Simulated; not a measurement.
Formation energy of AuCu3-type PaAs₃

The computed numbers are results of PBEsol, scalar-relativistic (collinear spin) in a plane-wave PAW code at 420 eV, Γ-centred 8×8×8 mesh, 0.05 eV Gaussian smearing. The datasets are the program's generated set soft_2.

The start was a prototype's sites filled with these elements, not a measured cell.

Symmetry: Pm-3m, No. 221, cubic system. The conventional cell has a = 4.243 Å, b = 4.243 Å, c = 4.243 Å, α = 90.00°, β = 90.00°, γ = 90.00°. Around Pa (site symmetry m-3m) lie 12 As at 3.00 Å. As (site symmetry 4/mmm) is surrounded by 4 Pa at 3.00 Å and 8 As at 3.00 Å. (Shells end 15 % past the nearest neighbour.)

The elements were computed in their standard states with the same datasets, cutoff and functional (metals past bismuth relaxed, though not below 94.5 % of their measured volumes, the rest of the way estimated from pressure and bulk modulus). Absolute energies hang on the potentials; compare differences alone.

Energy of the relaxed cell (4 atoms, smearing extrapolated to zero): -27908.480 eV. Elements, in eV/atom: Pa -13466.883, As -4813.023.

Problem. What is the formation energy?

Solution. [-27908.480 − (1 × -13466.883 + 3 × -4813.023)] / 4 = -0.63 eV/atom, or -61 kJ per mole of atoms.

The value is for 0 K, without zero-point energy. A negative value shows stability against the elements alone, not against other compounds or structures.

Scalar-relativistic only: spin–orbit splittings of the heavy atoms' levels are missing. The starting moments died out; a magnetic state reached from other starts isn't excluded.

Cost: 5 of the runs behind this (inputs of 4 atoms) took 11 to 23 s of wall time each (median 11 s), on 4 threads (processor not recorded). Launch command: `dft run input.yaml --threads 4 --pin off --max-ram 4096MiB --backend cpu --events-out ev --progress --plain --runs-dir out`. The program was a development build.
